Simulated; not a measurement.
Relaxed ZrS2 (CdI2 type):

```
ZrS2
1.0
    3.63482     0.00000     0.00000
   -1.81741     3.14785     0.00000
    0.00000     0.00000     5.71966
Zr S
1 2
Direct
  0.00000   0.00000   0.00000
  0.33333   0.66667   0.25534
  0.66667   0.33333   0.74466
```

Method: PBE-D3(BJ) (plane waves to 420 eV, PAW, scalar-relativistic). k mesh 8×8×5 (Γ-centred), Fermi-Dirac smearing 0.05 eV. As the smearing reaches across the gap at some points, energies and forces of such displacements shift with the k mesh and the smearing. ZrS2 is run without spin polarisation. ZrS2 was relaxed with its symmetry unable to fall.

One atom of the cell was then moved (with its periodic images), all else fixed, and the forces (eV/Å) came out as:

| atom | Fx | Fy | Fz |
|---|---|---|---|
| Zr1 | 0.000 | 0.000 | 3.499 |
| S2 | 0.000 | 0.000 | 1.218 |
| S3 | 0.000 | 0.000 | -4.717 |

Which atom was moved, and by which vector (Å)?

S3, by (0.00, 0.00, 0.46), 0.46 Å in all.

(A displaced cell: forces are minus the slopes of the energy, force constants its curvatures, and phonons follow from these.)
